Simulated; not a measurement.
**Frozen-phonon scan for hypothetical Al2O3 (space group Cc)**

Relaxed hypothetical Al2O3 (space group Cc):

```yaml
crystal:
  lattice:
    - [4.91118, -2.76511, 0.00000]
    - [4.91118, 2.76511, 0.00000]
    - [-3.09151, 0.00000, 4.78713]
  atoms:
    - { symbol: Al, position: [0.00563, 0.15884, 0.51726] }
    - { symbol: Al, position: [0.15884, 0.00563, 0.01726] }
    - { symbol: Al, position: [0.68815, 0.79965, 0.49222] }
    - { symbol: Al, position: [0.79965, 0.68815, 0.99222] }
    - { symbol: O, position: [0.01933, 0.30516, 0.88469] }
    - { symbol: O, position: [0.30516, 0.01933, 0.38469] }
    - { symbol: O, position: [0.86900, 0.87640, 0.86353] }
    - { symbol: O, position: [0.87640, 0.86900, 0.36353] }
    - { symbol: O, position: [0.43425, 0.76056, 0.86734] }
    - { symbol: O, position: [0.76056, 0.43425, 0.36734] }
```

A phonon eigenvector at Γ is frozen into this cell: atom i moves by Q times the vector below, so Q is the largest atomic displacement, in Å. The cell is held.

```
atom       x       y       z
----  ------  ------  ------
Al1    0.667  -0.180   0.723
Al2   -0.667  -0.180  -0.723
Al3    0.151   0.098  -0.362
Al4   -0.151   0.098   0.362
O5    -0.482   0.162   0.405
O6     0.482   0.162  -0.405
O7    -0.446  -0.189  -0.373
O8     0.446  -0.189   0.373
O9     0.338   0.164  -0.455
O10   -0.338   0.164   0.455
```

Calculation: PBE (plane waves to 420 eV, PAW, scalar-relativistic). k mesh 7×7×7 (Γ-centred), Fermi-Dirac smearing 0.05 eV. E stands for the smeared free energy. Compression counts positive. Al2O3 was placed on the given prototype; in this space group it isn't among the measured cells at hand, so it is a hypothetical phase, unless it forms under other conditions; the measured ambient cells at hand have space group No. 167. Al2O3 was relaxed with its symmetry unable to fall. ΔE is measured from the undisplaced structure.

```
Q (Å)   ΔE (meV/cell)  −dE/dQ from forces (eV/Å)  P (GPa)
------  -------------  -------------------------  -------
-0.100          149.3                      2.998    -0.25
-0.083          103.6                      2.492    -0.17
-0.067           66.2                      1.990    -0.11
-0.050           37.2                      1.490    -0.06
-0.033           16.5                      0.992    -0.03
-0.017            4.1                      0.496    -0.01
0.000             0.0                      0.000     0.00
0.017             4.1                     -0.496    -0.01
0.033            16.5                     -0.992    -0.03
0.050            37.2                     -1.490    -0.06
0.067            66.2                     -1.990    -0.11
0.083           103.6                     -2.492    -0.17
0.100           149.3                     -2.998    -0.25
```

What the scan shows:

The energy at Q = 0.100 Å is 149.3 meV/cell. Space group of the distorted cell: P1 (No. 1), lowered from Cc. Symmetry of the curve: even: the same for both signs. Shape of the curve: a single well with its minimum at or next to zero displacement. Harmonic wavenumber from the curvature (finite differences): 285 cm⁻¹. Wavenumber by perturbation theory (DFPT, on another k mesh): 285 cm⁻¹.

(For displaced atoms, the force is minus the slope of the energy, and its curvature is a force constant, which sets phonon frequencies.)
